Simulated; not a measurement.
Q: Each is relaxed and computed with plane-wave PAW r²SCAN. Which is the only metal?
A) SiGe, wurtzite
B) RbVF3, cubic perovskite
C) GaGeTe, R-3m (Ga on 6c, Ge on 6c, Te on 6c)
D) VGe3, A15 (Cr3Si type)

A: D, VGe3, A15 (Cr3Si type). VGe3: metal; RbVF3: gap 2.77 eV (indirect); GaGeTe: gap 0.60 eV (direct); SiGe: gap 0.66 eV (indirect). Spin orders computed, not proven ground states: VGe3, A15 (Cr3Si type) ferromagnetic; RbVF3, cubic perovskite antiferromagnetic. Standing as an ambient phase not checked: VGe3, A15 (Cr3Si type); RbVF3, cubic perovskite; GaGeTe, R-3m (Ga on 6c, Ge on 6c, Te on 6c); SiGe, wurtzite. Weakly bound layers, chains or molecules computed without a dispersion correction, so cells and soft constants are ill determined: GaGeTe, R-3m (Ga on 6c, Ge on 6c, Te on 6c). All cells were relaxed under the symmetry of their starts (and spin orders); stability against distortions was not tested throughout. No Hubbard U is applied. Scalar-relativistic: spin–orbit coupling is off unless named, which matters more the heavier the elements.

Potentials: the later of the program's two PAW sets.
